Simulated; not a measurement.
An input:

Input:
```yaml
crystal:
  lattice:
    - [0.0, 3.2638855108, 3.2638855108]
    - [3.2638855108, 0.0, 3.2638855108]
    - [3.2638855108, 3.2638855108, 0.0]
  atoms:
    - { symbol: Sr, position: [0.0, 0.0, 0.0] }
    - { symbol: Te, position: [0.5, 0.5, 0.5] }
kpoints:
  mp_grid: { grid: [7, 7, 7] }
basis: { xc_grid: 2 }
hamiltonian:
  xc: lda
  pseudopotentials: { kind: paw }
scf:
  occupations: { method: gaussian, width: 0.01 }
relax:
  f_tol: 0.002
  max_steps: 60
  cell: { stress_tol: 0.008 }
output: { eigenvalues: true }
```

Question: How many symmetry operations and irreducible k-points will the run report?

Answer: 48 operations, 20 of 343 k-points.

Question: With a cutoff of 420 eV, how many plane waves at Γ?

Answer: 1363.

It took about 7 core-seconds (a rough figure) on shared server cores.

Space group Fm-3m (rock salt). The cell was relaxed with LDA under the symmetry of its start. Scalar-relativistic: spin–orbit coupling is off unless named, which matters more the heavier the elements.

Potentials: the later of the program's two PAW sets.

The program is a plane-wave DFT code.
